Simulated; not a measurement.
hypothetical MoTe2 (fluorite type, space group Fm-3m)

```xyz
3
Lattice="0.0000 3.3197 3.3197 3.3197 0.0000 3.3197 3.3197 3.3197 0.0000" Properties=species:S:1:pos:R:3 pbc="T T T"
Mo     0.0000     0.0000     0.0000
Te     1.6598     1.6598     1.6598
Te     4.9795     4.9795     4.9795
```

This relaxed cell (volume V₀) is scaled evenly in all directions, its shape held. Symmetry pins the atoms to their sites.

Level of theory: r2SCAN (plane waves to 500 eV, PAW, scalar-relativistic). k mesh 13×13×13 (Γ-centred), Fermi-Dirac smearing 0.05 eV. The energy includes the smearing's −TS. Compression counts positive. On this mesh the relaxed cell isn't quite at rest: it carries a pressure of -0.1 GPa (compression positive) at the zero of the scan. MoTe2 is run without spin polarisation. MoTe2 was placed on the fluorite prototype; in this space group it isn't among the measured cells at hand, so it is a hypothetical phase, unless it forms under other conditions. MoTe2 was relaxed with its symmetry unable to fall. Spin-orbit coupling is left out, though Te is heavy. ΔE is measured from the relaxed starting cell. The last digit holds for this mesh only.

| V (Å³/atom) | ΔE (meV/atom) |
|---|---|
| 22.926 | 27.0 |
| 23.170 | 18.2 |
| 23.414 | 11.2 |
| 23.658 | 6.0 |
| 23.902 | 2.5 |
| 24.145 | 0.5 |
| 24.389 | 0.0 |
| 24.633 | 0.9 |
| 24.877 | 3.0 |
| 25.121 | 6.4 |
| 25.365 | 11.0 |
| 25.609 | 16.7 |
| 25.853 | withheld |

Q: Fit a third-order Birch-Murnaghan form (E₀, V₀, B₀, B₀′ free) to the given rows and predict ΔE at V = 25.853.

A: Least squares on the 12 given rows: ΔE = E₀ + (9V₀B₀/16)·y²·[2 + (B₀′ − 4)y], y = (V₀/V)^(2/3) − 1, with V₀ = 24.356 Å³/atom, B₀ = 91.63 GPa (160.2 GPa = 1 eV/Å³; the term in eV is multiplied by 1000), B₀′ = 4.87, E₀ = -0.03 meV/atom; root-mean-square residual 0.02 meV/atom. At 25.853 the fit gives 23.4 meV/atom; the calculation gives 23.4 meV/atom, the same to the digits shown. For the pressure the fit gives -4.7 GPa against the computed -4.7 GPa.

(A scan under strain: stresses follow from slopes of the energy per volume, elastic moduli from its curvatures.)
